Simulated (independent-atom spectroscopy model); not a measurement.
Calculated thin-foil intensities (RBEB ionisation, xraylib yields and rates) for an ideal detector. Only a fixed set of main lines is modelled (Kα, Kβ; from Sc Lℓ, Lη, Lα, Lβ1-4,6,15, Lγ1-3; from Gd Mα and Mβ, which are rough), and Siegbahn partners within 80 eV are merged at their weighted mean. Lines under 0.5 % are left out. Conditions: 60 keV beam, spectrum up to 10 keV.

Task: Every element of the compound shows at least one peak. Which elements are present, and in what ratio?

```
energy (keV)  relative intensity
       0.811                 6.2
       0.831                 1.5
       0.929               100.0
       0.949                25.7
       1.022                 5.0
       1.291                65.2
       1.328                24.6
       2.767                 3.4
       2.957                 1.0
       3.133                90.7
       3.317                34.8
       3.389                 8.7
       3.430                0.66
       3.528                 9.1
       3.718                 3.6
       3.951                 1.6
       5.743                 3.1
       6.491                73.4
       6.534                0.85
       7.204                 6.0
       7.248                31.5
       7.370                 8.3
       7.374                0.73
       7.636                12.4
       8.041                70.5
       8.426                 5.5
       8.737                 3.5
       8.905                 9.4
```

In this model the signal per atom, relative to the largest, is 1.00 for the peak at 0.929, 0.734 for the peak at 6.491, 0.907 for the peak at 3.133.

Result: DyCdCu. Assignments: 0.811 Cu Lℓ, 0.831 Cu Lη, 0.929 Cu Lα1,2, 0.949 Cu Lβ1, 1.022 Cu Lβ3,4, 1.291 Dy Mα1,2, 1.328 Dy Mβ, 2.767 Cd Lℓ, 2.957 Cd Lη, 3.133 Cd Lα1,2, 3.317 Cd Lβ1, 3.389 Cd Lβ3,4, 3.430 Cd Lβ6, 3.528 Cd Lβ2,15, 3.718 Cd Lγ1, 3.951 Cd Lγ2,3, 5.743 Dy Lℓ, 6.491 Dy Lα1,2, 6.534 Dy Lη, 7.204 Dy Lβ4, 7.248 Dy Lβ1, 7.370 Dy Lβ3, 7.374 Dy Lβ6, 7.636 Dy Lβ2,15, 8.041 Cu Kα1,2, 8.426 Dy Lγ1, 8.737 Dy Lγ2,3, 8.905 Cu Kβ1,3. Intensity over signal per atom gives Cu 100.0/1.00 ≈ 100, Dy 73.4/0.734 ≈ 100, Cd 90.7/0.907 ≈ 100, in the ratio 1 : 1 : 1.
